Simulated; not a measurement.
**Varying the input for AlPt**

All trials start from this input:

```yaml
crystal:
  lattice:
    - [3.091546, 0.0, 0.0]
    - [0.0, 3.091546, 0.0]
    - [0.0, 0.0, 3.091546]
  atoms:
    - { symbol: Al, position: [0.0, 0.0, 0.0] }
    - { symbol: Pt, position: [0.5, 0.5, 0.5] }
basis:
  ecutwfc: 420
kpoints:
  mp_grid: { grid: [6, 6, 6] }
hamiltonian:
  xc: pbe
scf:
  occupations: { method: gaussian, width: 0.1 }
output:
  forces: true
  stress: true
  eigenvalues: true
```

Command:

```bash
dft run input.yaml --threads 1 --pin off --max-ram 1331MiB --backend cpu --events-out ev --progress --plain --runs-dir out
```

The run converges in 6 SCF iterations on 20 irreducible k-points: pressure 0.08 GPa, no gap.

Settings here are deliberately varied, not converged. Each trial's input is given as a difference from the reference's; energies are extrapolated to zero smearing where there is one, and pressure is positive in compression. Charged cells sit in a uniform background, and their pressures hang on that convention.

Question: Trial 1:

```diff
 scf:
+  eigensolver: { kind: davidson, full_accuracy: true }
+  max_iter: 85
```

What does the program give?

Answer: The run converges in 6 SCF iterations on 20 irreducible k-points: the reference's energy to 0.01 meV per atom, pressure 0.08 GPa, no gap.

Question: Trial 2:

```diff
 basis:
-  ecutwfc: 420
+  ecutwfc: "19 Ry"
 scf:
-  occupations: { method: gaussian, width: 0.1 }
+  occupations: { method: tetrahedron_uncorrected }
+  n_extra_bands: 1
+  mixing: { beta: 0.11 }
+  initial_density: { chi_scale: 0, normalization: atom }
+  max_iter: 68
```

How does this run end?

Answer: The run converges in 8 SCF iterations on 20 irreducible k-points: energy 693 meV per atom above the reference, pressure 2.14 GPa, no gap. It warns that the printed bands weren't solved further after the SCF; that the cutoff lies under the recommended one, 420 eV for these potentials.

Question: Trial 3 (origin moved):

```diff
 crystal:
   atoms:
-    - { symbol: Al, position: [0.0, 0.0, 0.0] }
-    - { symbol: Pt, position: [0.5, 0.5, 0.5] }
+    - { symbol: Al, position: [0.814, 0.574, 0.138] }
+    - { symbol: Pt, position: [1.314, 1.074, 0.638] }
 kpoints:
-  mp_grid: { grid: [6, 6, 6] }
+  mp_grid: { grid: [4, 4, 4] }
+relax:
+  adjacent_minimum: "off"
+  f_tol: 0.08
+  max_steps: 5
+  cell: { p_target: 5 }
```

What happens?

Answer: The relaxation ends after 5 steps and 30 SCF iterations, 5.57 meV per atom in free energy above its start (under a target pressure the enthalpy is what falls), at 14.40 Å³/atom: energy 12.6 meV per atom above the reference, pressure 5.00 GPa, no gap.

Question: Trial 4:

```diff
 basis:
-  ecutwfc: 420
+  ecutwfc: 650
 kpoints:
-  mp_grid: { grid: [6, 6, 6] }
+  mp_grid: { kspacing: 1.1 }
 hamiltonian:
-  xc: pbe
+  xc: revpbe
 output:
+  efg: {}
+relax:
+  adjacent_minimum: "off"
+  f_tol: 0.03
+  max_steps: 10
+  cell: { fix: [volume] }
```

What happens?

Answer: The program refuses the input:

```text
Error: inconsistent input (relax.cell.fix, crystal.symmetry): fixing [volume] (`angles` and `shape` written out) leaves nothing of the cell free to relax: remove `relax.cell` for a fixed-cell relaxation, or fix less. These quantities alone would leave part of the cell free, but the crystal's symmetry holds that part …
```

Next try, with these keys changed back:

```diff
-relax:
-  adjacent_minimum: "off"
-  f_tol: 0.03
-  max_steps: 10
-  cell: { fix: [volume] }
```

The run converges in 7 SCF iterations on 4 irreducible k-points: pressure 11.80 GPa, no gap. It warns that field gradients leave spin–orbit coupling out.

Question: Trial 5:

```diff
 crystal:
   lattice:
-    - [3.091546, 0.0, 0.0]
-    - [0.0, 3.091546, 0.0]
-    - [0.0, 0.0, 3.091546]
+    - [3.091546, 0.0, 0.0]
+    - [0.0, 3.091546, 0.0]
+    - [3.091546, 3.091546, 0.0]
 scf:
+  mixing: { preconditioner: true }
+  max_iter: 73
```

What does the program give?

Answer: The program refuses the input:

```text
Error: YAML parse error: error: line 17 column 29: unknown variant `true`, expected one of auto, none, kerker, kerker_dos, resta, local_kerker, ldos
```

Next try, with these keys changed back:

```diff
 scf:
-  mixing: { preconditioner: true }
```

The program refuses the input:

```text
Error: invalid value for `crystal.lattice`: the lattice is degenerate (Ω = 0 Å³): its volume is under 1e-10 Å³
```

Question: Trial 6:

```diff
 hamiltonian:
+  hubbard: { sites: [{ species: Pt, l: d, u: 7.4, j: 0.35 }] }
```

What does the program give?

Answer: The run converges in 7 SCF iterations on 20 irreducible k-points: pressure 1.37 GPa, no gap. It warns that the count of filled bands differs between k-points. Under a U the state reached may not be the lowest.

Question: Trial 7:

```diff
 basis:
-  ecutwfc: 420
+  ecutwfc: 260
 scf:
-  occupations: { method: gaussian, width: 0.1 }
+  occupations: { method: tetrahedron }
```

What does the program give?

Answer: The run converges in 6 SCF iterations on 20 irreducible k-points: energy 518 meV per atom above the reference, pressure 1.19 GPa, no gap. It warns that the printed bands weren't solved further after the SCF; that the cutoff lies under the recommended one, 420 eV for these potentials; that forces and stress under tetrahedra may miss the energy's slope.

Question: Trial 8:

```diff
+total_charge: 0.5
 basis:
-  ecutwfc: 420
+  ecutwfc: 450
+  ecutrho_ratio: 8
 kpoints:
-  mp_grid: { grid: [6, 6, 6] }
+  mp_grid: { grid: [1, 1, 1] }
 scf:
+  lower_state_search: "off"
+  mixing: { algorithm: broyden, ndim: 1, beta: 1.0, preconditioner: none }
+  max_iter: 76
```

What happens?

Answer: The run converges in 13 SCF iterations on 1 irreducible k-point: pressure 10.13 GPa (with the neutralising background of the charged cell), no gap.